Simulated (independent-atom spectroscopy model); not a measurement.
Calculated: angle-resolved photoelectron peak ratio of a uniform film on a substrate, with effective attenuation lengths from TPP-2M inelastic mean free paths (nominal band gaps) corrected for elastic scattering by the single-scattering albedo, Dirac-Hartree-Slater cross sections, magic-angle geometry in the dipole approximation. Angles are from the surface normal. Film Co (8.1 g/cm³) on GaAs (5.32 g/cm³), photon energy 1486.7 eV, peaks Co 2p3/2 (film) and Ga 2p3/2 (substrate).

Attenuation lengths: 0.949 nm for the film peak in the film, 0.571 nm for the substrate peak in the film and 0.826 nm in the substrate.

Q: The model is R = R∞·[1 − exp(−d/(L_f cos θ))]/exp(−d/(L_s cos θ)), with L_f and L_s the lengths of the film and substrate peaks in the film, and R∞ = 2.468 the ratio of the two bulk signals. How thick is the film?

| emission angle (°) | film/substrate ratio |
| --- | --- |
| 0 | 1.78 |
| 10 | 1.82 |
| 20 | 1.95 |
| 30 | 2.22 |
| 40 | 2.72 |
| 45 | 3.11 |
| 50 | 3.69 |
| 55 | 4.57 |

A: d = 0.41 nm. At normal emission 1 − exp(−d/L_f) = 0.351 and exp(−d/L_s) = 0.488, which gives R ≈ 1.78.
